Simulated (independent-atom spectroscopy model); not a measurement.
**X-ray reflectivity of WO₃ / Ta / Si**

Model calculation of the specular X-ray reflectivity by Parratt recursion with Névot-Croce roughness and Henke factors; no beam divergence or background; θ is the grazing angle of incidence, not 2θ. Photon energy 6930.3 eV; layers from the top.

```
layer  density (g/cm³)  thickness (nm)  roughness of its top (nm)
  WO₃             6.78            7.83                       0.45
   Ta            14.88            18.9                       0.72
   Si             2.33       substrate                       0.39
```

```csv
θ (°),log₁₀ R
0.09,-0.02
0.13,-0.02
0.17,-0.03
0.21,-0.04
0.25,-0.05
0.29,-0.07
0.33,-0.08
0.37,-0.11
0.41,-0.15
0.45,-0.21
0.49,-0.35
0.53,-0.61
0.57,-0.91
0.61,-1.29
0.65,-1.46
0.69,-1.11
0.73,-1.28
0.77,-1.95
0.81,-1.83
0.85,-1.58
0.89,-1.79
0.93,-2.61
0.97,-3.39
1.01,-2.58
1.05,-2.71
1.09,-2.95
1.13,-2.63
1.17,-2.55
1.21,-2.94
1.25,-4.69
1.29,-2.92
1.33,-2.56
1.37,-2.62
1.41,-3.10
1.45,-4.94
1.49,-3.34
1.53,-3.03
1.57,-3.18
1.61,-3.74
1.65,-3.98
1.69,-3.57
1.73,-3.62
1.77,-4.21
1.81,-4.22
1.85,-3.60
1.89,-3.47
1.93,-3.71
1.97,-4.69
2.01,-4.48
2.05,-3.80
2.09,-3.71
2.13,-4.00
2.17,-4.87
2.21,-4.63
2.25,-4.16
2.29,-4.19
2.33,-4.63
2.37,-4.94
2.41,-4.43
2.45,-4.29
```

The reflectivity stays below one half from 0.49° on. Away from its ends the grid shows 11 minima deeper than 0.02 in log₁₀ R, and log₁₀ R is -4.3 at 2.45°.
